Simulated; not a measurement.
## Is this Ti3WC4 structure stable?

The cell was found from a structure generator's guess, not taken from experiment.

Theory: DFT PBE, scalar-relativistic, plane waves, PAW. Cutoff 420 eV, Γ-centred 12×10×6 mesh (8-atom cell), Gaussian smearing of 0.10 eV, no spin polarisation.

```cif
data_structure
_symmetry_space_group_name_H-M 'P 1'
_symmetry_Int_Tables_number 1
_cell_length_a 3.0633
_cell_length_b 4.3279
_cell_length_c 6.1445
_cell_angle_alpha 90.000
_cell_angle_beta 90.000
_cell_angle_gamma 90.000
_cell_volume 81.46
loop_
_atom_site_label
_atom_site_type_symbol
_atom_site_fract_x
_atom_site_fract_y
_atom_site_fract_z
_atom_site_occupancy
Ti1 Ti 0.50000 0.50000 0.25206 1
Ti2 Ti 0.00000 0.00000 0.50000 1
Ti3 Ti 0.50000 0.50000 0.74794 1
W1 W 0.00000 0.00000 0.00000 1
C1 C 0.00000 0.50000 0.50000 1
C2 C 0.50000 0.00000 0.75003 1
C3 C 0.00000 0.50000 0.00000 1
C4 C 0.50000 0.00000 0.24997 1
```

Energies over the elements count from the elements' standard structures at the same level, with no fitted energy shifts.

Q: These tests were run: energy against the elements; phonons on a 2×2×1 q mesh; elastic tensor. What do they show?

A:

```tsv
test	result
energy against the elements	−0.67 eV/atom
phonons on a 2×2×1 q mesh	no imaginary mode on the mesh
elastic tensor	least eigenvalue 187 GPa
```

It fails none of these tests. Whether a mixture of other phases lies lower isn't tested here.

Spin–orbit coupling, which can matter for W, is left out. The reference form of C is held partly by dispersion forces, which this level lacks. The run for the phonons used a 12×10×6 k mesh and Fermi–Dirac smearing of 0.15 eV. The run for the elastic tensor used a 12×10×6 k mesh and Fermi–Dirac smearing of 0.15 eV.

Wall-clock times, where recorded: PBE single point (2 runs, 8 atoms), 4.9 to 15 s each; PBE cell relaxation (8 atoms), 31 s; PBE elastic-constant run (8 atoms), 13 min; PBE phonon run, 27 min. They ran on 4 threads of Intel Xeon Platinum 8259CL (Skylake/Cascade Lake). Launch command: `dft run input.yaml --threads 4 --pin off --max-ram 8192MiB --backend cpu --events-out ev --progress --plain --runs-dir out`. Each time covers all that its run computed. The hosts were shared with other jobs. The program was a development build.
